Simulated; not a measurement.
A run. Input:

Input:
```yaml
crystal:
  lattice:
    - [0.0, 2.7739583565, 2.7739583565]
    - [2.7739583565, 0.0, 2.7739583565]
    - [2.7739583565, 2.7739583565, 0.0]
  atoms:
    - { symbol: Ir, position: [0.25, 0.25, 0.25] }
    - { symbol: Ir, position: [0.75, 0.75, 0.75] }
    - { symbol: P, position: [0.0, 0.0, 0.0] }
kpoints:
  mp_grid: { grid: [13, 13, 13] }
  band_path:
    path:
      - [[0.0, 0.0, 0.0], [0.5, 0.0, 0.5], [0.625, 0.25, 0.625]]  # Γ-X-U
      - [[0.375, 0.375, 0.75], [0.0, 0.0, 0.0], [0.5, 0.5, 0.5], [0.5, 0.25, 0.75], [0.5, 0.0, 0.5]]  # K-Γ-L-W-X
    npoints: 18
hamiltonian:
  xc: r2scan
  pseudopotentials: { kind: paw }
scf:
  n_extra_bands: 8
  convergence: { dr2_threshold: 0.0000000001 }
  occupations: { method: gaussian, width: 0.05 }
checkpoint: { write: metal.run }
output:
  forces: true
  stress: true
  eigenvalues: true
  cutoff_correction: 700 eV
  dos:
    e_range: [-15.0, 12.0]
    de: 0.05
    nscf_kmesh: { grid: [19, 19, 19] }
    projected: { site_lists: { cell: [Ir, P] } }
```

Output (shortened):

```
Pseudopotential: Ir, paw, valence charge 17
Pseudopotential: P, paw, valence charge 5
Functional definition: r2SCAN
Crystal: 3 atoms, lattice volume = 42.690 Å³
Basis set: ecut = 500 eV, 1067 PW (Γ), exchange–correlation on 120×120×120 points (64 copies of the dense FFT grid, shifted against one another)
Bands: 28, of which v1, the nominal top of the filled ones, is band 20 counted from 1 (19 counted from 0)
Symmetry: 48 space group operations
Space group: Fm-3m (ITA 225), of the structure as read, at distance tolerance 3.5e-5 Å
k-points: 84 of 2197
SCF iter   1: F=—  HF=-24657.987045 eV  |F-HF|=—  |Δ(HF+E_count)|=         —  Δρ=1.49e-2  dr2=1.15e-1  dr2_τ=1.44e-1  ethr=1.77e-3  ⟨swp⟩=6.1  Hψ=11098  notcnv=0  defer=6
preconditioner: auto → none
SCF iter   2: F=—  HF=-24658.044654 eV  |F-HF|=—  |Δ(HF+E_count)|=   5.76e-2  Δρ=8.71e-3  dr2=4.12e-2  dr2_τ=1.31e-2  ethr=2.94e-4  ⟨swp⟩=2.5  Hψ=4392  notcnv=0  defer=205
SCF iter   3: F=—  HF=-24658.034825 eV  |F-HF|=—  |Δ(HF+E_count)|=   9.83e-3  Δρ=3.26e-3  dr2=1.73e-3  dr2_τ=2.14e-4  ethr=1.06e-4  ⟨swp⟩=2.0  Hψ=3478  notcnv=0  defer=205
SCF iter   4: F=—  HF=-24658.035285 eV  |F-HF|=—  |Δ(HF+E_count)|=   4.60e-4  Δρ=4.16e-4  dr2=9.17e-5  dr2_τ=5.47e-6  ethr=4.43e-6  ⟨swp⟩=2.0  Hψ=3119  notcnv=0  defer=205
SCF iter   5: F=—  HF=-24658.035266 eV  |F-HF|=—  |Δ(HF+E_count)|=   1.95e-5  Δρ=1.36e-4  dr2=6.43e-6  dr2_τ=1.37e-6  ethr=2.35e-7  ⟨swp⟩=2.1  Hψ=2880  notcnv=0  defer=205
SCF iter   6: F=—  HF=-24658.035264 eV  |F-HF|=—  |Δ(HF+E_count)|=   1.77e-6  Δρ=2.77e-5  dr2=1.30e-7  dr2_τ=6.80e-8  ethr=1.65e-8  ⟨swp⟩=2.2  Hψ=3125  notcnv=0  defer=205
SCF iter   7: F=—  HF=-24658.035266 eV  |F-HF|=—  |Δ(HF+E_count)|=   2.22e-6  Δρ=4.38e-6  dr2=4.75e-9  dr2_τ=2.06e-9  ethr=3.34e-10  ⟨swp⟩=2.5  Hψ=3552  notcnv=0  defer=205
SCF iter   8: F=-24658.035266 eV  HF=-24658.035266 eV  |F-HF|=1.09e-11  |Δ(HF+E_count)|=   1.13e-9  Δρ=5.19e-7  dr2=5.96e-11  dr2_τ=5.43e-11  ethr=1.00e-12  ⟨swp⟩=9.1  Hψ=12490  notcnv=0
SCF 1 converged in 8 iterations: F = -24658.035266 eV  dr2 = 5.96e-11
NSCF: frozen V_eff on 110 k-points
NSCF: frozen V_eff on 220 k-points
SCF converged after 8 iterations
Free energy (F): -24658.035266 eV
Harris-Foulkes:  -24658.035266 eV  (|F-HF|=1.09e-11)
Internal energy: -24658.034453 eV  (E = F + TS)
E sigma→0 (E₀):  -24658.034860 eV
Entropy (-TS):   -0.000813 eV (-0.271 meV/atom)
Estimated correction to a cutoff of 700 eV: -0.004542 eV
Fermi energy:    20.408493 eV
--- Per-component energies (eV) ---
  E_band       = -300.592421
  E_kinetic    = 1330.533885
  E_local      = -2888.815809  (includes V_loc(G=0)·N_el)
  E_nonlocal   = 179.030481
  E_hartree    = 1130.587023
  E_xc         = -573.294735
  E_vxc        = -738.633575  (∫ρ·V_xc dr)
  E_paw        = -19076.238316  (= ΣΔE_a)
  E_vpaw       = -488.899536  (= ΣTr[D̂ρ^β])
  E_aug_tail   = -0.000036  (compensation charges beyond the density's cutoff)
  E_vtau       = 45.018358  (kinetic-family band-sum trace: ∫τ·v_τ [+ j·A + Jᵃ·Aᵃ] dr)
  E_ewald      = -4759.112316
  E_core_change = -0.724629  (= ΣΔE_core)
  E_smearing   = -0.000813  (= −TS)
  E_closure    = 0.000000  (closes the sum)
  Σ components = -24658.035266   (vs F -24658.035266, Δ=0.00e0)
  [band-id]    e_kinetic+e_local+e_nonlocal+2·e_hartree+e_vxc+e_vpaw+e_augmentation_tail+e_vtau = -300.592185   (vs E_band -300.592421, Δ=2.35e-4)
--- Forces (eV/Å), atoms counted from 1 ---
  atom   1  Ir     0.00000000     0.00000000     0.00000000
  atom   2  Ir     0.00000000     0.00000000     0.00000000
  atom   3  P      0.00000000     0.00000000     0.00000000
  max |Σ_I F_I| component: 1.85e-17 eV/Å
--- Stress (GPa, compression-positive) ---
        0.010584       0.000000       0.000000
        0.000000       0.010584       0.000000
        0.000000       0.000000       0.010584
  P = ⅓ Tr σ = 0.0106 GPa (0.106 kbar)
--- Band table (eV; the first three rows and the last of 84) ---
  k-point 0: bands = ["-73.8106", "-73.7531", "-30.2759", "-30.2759", "-30.2759", "-29.9789", "-29.9789", "-29.9789", "5.3214", "12.4659", "12.4659", "12.4659", "14.3009", "14.3009", "19.7474", "19.7474", "19.7474", "21.1981", "22.1240", "22.1240", "25.0511", …
  k-point 1: bands = ["-73.8098", "-73.7539", "-30.2724", "-30.2718", "-30.2718", "-29.9843", "-29.9835", "-29.9835", "5.3999", "12.4380", "12.5182", "12.5182", "14.3698", "14.3698", "19.5828", "19.6437", "19.6437", "21.3894", "21.7876", "21.7876", "24.3565", …
  k-point 2: bands = ["-73.8073", "-73.7564", "-30.2618", "-30.2598", "-30.2598", "-29.9996", "-29.9968", "-29.9968", "5.6251", "12.3735", "12.6701", "12.6701", "14.5754", "14.5754", "19.1474", "19.3400", "19.3400", "21.0389", "21.0389", "21.8980", "22.9534", …
  k-point 83: bands = ["-73.7832", "-73.7803", "-30.3448", "-30.3369", "-30.1565", "-30.1125", "-29.9334", "-29.9293", "7.3943", "12.3452", "12.7629", "14.5376", "15.8712", "16.0055", "16.2378", "17.6923", "17.8509", "18.4346", "19.0714", "19.2907", …
```

Cost: roughly 40 core-seconds on shared cores.

The workflow started from an entry of the Crystallography Open Database (COD). Its standing as an ambient phase is unchecked. The r²SCAN relaxation kept the symmetry of its start; whether a distortion lowers the energy is not shown. The run is not spin-polarised. Spin–orbit coupling is left out wherever it is not named.

Potentials: the later of the program's two PAW sets.

The program is a plane-wave DFT code.
